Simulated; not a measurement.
YbSi₂Rh₂ in space group I4/mmm (No. 139; Yb on 2a, Si on 4e, Rh on 4d) at seven volumes, DFT-r²SCAN with PAW potentials, shape and atoms relaxed at each. One row is withheld.

| V (Å³/atom) | P (GPa) |
|---|---|
| 14.776 | 17.51 |
| 15.263 | 10.64 |
| 15.750 | 4.85 |
| 16.238 | 0.00 |
| 16.725 | -4.00 |
| 17.212 | ? |
| 17.699 | -9.85 |

**Question.** Fit the shown pressures and predict the withheld one.

**Answer.** P = (3/2)B₀(x^(7/2) − x^(5/2))[1 + (3/4)(B′ − 4)(x − 1)] with x = (V₀/V)^(2/3). Least squares on the six rows gives V₀ = 16.241 Å³/atom, B₀ = 144 GPa, B′ = 5.31. At V = 17.212, x = 0.9620 and P = -7.17 GPa. The run itself gave -7.25 GPa.

The first step of the workflow began from a Materials Project structure, measured or hypothetical; the Crystallography Open Database copy checked does not list it. Its standing as an ambient phase is unchecked. Symmetry was held in the r²SCAN relaxation; whether a distortion lowers the energy is not shown. No spin polarisation was allowed. The 4f shell is in the valence. No Hubbard U is applied. Spin–orbit coupling is left out wherever it is not named.

Potentials: the later of the program's two PAW sets.
